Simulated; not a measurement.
A starting guess for TeO3:

```
CELL_PARAMETERS angstrom
      3.88000     0.00000     0.00000
      0.00000     3.88000     0.00000
      0.00000     0.00000     3.88000
ATOMIC_POSITIONS crystal
  Te 0.00000 0.00000 0.00000
  O  0.50000 0.00000 0.00000
  O  0.00000 0.00000 0.50000
  O  0.00000 0.50000 0.00000
```

Question: What pressure does PBE in a plane-wave PAW code find here?

Answer: -2.6 GPa.

Question: Cell and atoms are relaxed under the start's symmetry. What changes?

Answer: The volume shrinks by 2.4 % and the energy changes by -4 meV/atom; space group Pm-3m. Structure at the end of this first relaxation, on a coarse k-mesh:
```
CELL_PARAMETERS angstrom
      3.84807     0.00000     0.00000
      0.00000     3.84807     0.00000
      0.00000     0.00000     3.84807
ATOMIC_POSITIONS crystal
  Te 0.00000 0.00000 0.00000
  O  0.50000 0.00000 0.00000
  O  0.00000 0.00000 0.50000
  O  0.00000 0.50000 0.00000
```

The start of the workflow was typed in or built on a structure type; neither database checked (COD, Materials Project) lists it. COD files the formula under space group No. 167. Whether it is the stable phase at ambient conditions was not checked. The PBE relaxation kept the symmetry of its start; whether a distortion lowers the energy is not shown. Scalar-relativistic: spin–orbit coupling is off unless named, which matters more the heavier the elements.

Potentials: the earlier of the program's two PAW sets.
